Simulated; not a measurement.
Ga2O3:
```cif
data_Ga8O12
_chemical_formula_sum 'Ga8 O12'
_space_group_name_H-M_alt 'C2/m'
_space_group_IT_number 12
_space_group_name_Hall '-C 2y'
_cell_length_a 12.27881
_cell_length_b 3.04740
_cell_length_c 5.80972
_cell_angle_alpha 90.000
_cell_angle_beta 103.710
_cell_angle_gamma 90.000
loop_
_atom_site_label
_atom_site_type_symbol
_atom_site_symmetry_multiplicity
_atom_site_Wyckoff_symbol
_atom_site_fract_x
_atom_site_fract_y
_atom_site_fract_z
_atom_site_occupancy
Ga1 Ga 4 i 0.15875 0.50000 0.31446 1
Ga2 Ga 4 i 0.09045 0.00000 0.79529 1
O1 O 4 i 0.49625 0.00000 0.25594 1
O2 O 4 i 0.17322 0.00000 0.56276 1
O3 O 4 i 0.16525 0.00000 0.10946 1
```
(The calculation used a cell of 10 atoms; values per cell refer to that cell.)

Relaxed at zero pressure with plane-wave PAW PBEsol.

**Question.** The volume is raised by 6 % and shape and atoms relax at that volume. What pressure results, and how do the axes share the change?

**Answer.** -8.8 GPa; a 2.6 %, b 1.6 %, c 1.6 %; the energy rises by 18 meV/atom.

**Question.** The gap sampled on the k-mesh is 2.23 eV before. And after?

**Answer.** 1.79 eV.

**Question.** Give the new structure.

**Answer.** 
Space group C2/m (No. 12); a = 12.601 Å, b = 3.097 Å, c = 5.905 Å, α = 90.00°, β = 103.77°, γ = 90.00°

```tsv
atom	site	symmetry	x	y	z
Ga	4i	m	0.1576	0.5000	0.3157
Ga	4i	m	0.0890	0.0000	0.7942
O	4i	m	0.4954	0.0000	0.2588
O	4i	m	0.1747	0.0000	0.5673
O	4i	m	0.1588	0.0000	0.1105
```

The phase is kept; no other phase was compared at this pressure.

The PBEsol relaxation kept the symmetry of its start. Spin–orbit coupling is left out wherever it is not named.

Potentials: the earlier of the program's two PAW sets. The files were generated under PBE; for other functionals the program regenerates the frozen cores, and for LDA and PBEsol the local potential too.
